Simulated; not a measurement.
Ti3AlB (anti-perovskite, Pm-3m) at seven volumes, r²SCAN in a plane-wave PAW code, scaled uniformly. One row is withheld.

```json
[
 {"V (Å³/atom)": "14.039", "P (GPa)": "15.53"},
 {"V (Å³/atom)": "14.501", "P (GPa)": "?"},
 {"V (Å³/atom)": "14.964", "P (GPa)": "4.43"},
 {"V (Å³/atom)": "15.427", "P (GPa)": "0.00"},
 {"V (Å³/atom)": "15.890", "P (GPa)": "-3.83"},
 {"V (Å³/atom)": "16.353", "P (GPa)": "-7.13"},
 {"V (Å³/atom)": "16.815", "P (GPa)": "-9.98"}
]
```

Problem. Fit the shown pressures and predict the withheld one.

Solution. Third-order Birch–Murnaghan: P = (3/2)B₀(x^(7/2) − x^(5/2))[1 + (3/4)(B′ − 4)(x − 1)] with x = (V₀/V)^(2/3). Least squares on the six rows gives V₀ = 15.427 Å³/atom, B₀ = 137.0 GPa, B′ = 3.91. At V = 14.501, x = 1.0421 and P = 9.57 GPa. The run itself gave 9.57 GPa.

The start of the workflow was typed in or built on a structure type; neither database checked (COD, Materials Project) lists it. Whether it is the stable phase at ambient conditions was not checked. The cell was relaxed with r²SCAN under the symmetry of its start; whether a distortion lowers the energy is not shown. The run is not spin-polarised.

Potentials: the earlier of the program's two PAW sets. The files were generated under PBE; for other functionals the program regenerates the frozen cores, and for LDA and PBEsol the local potential too.
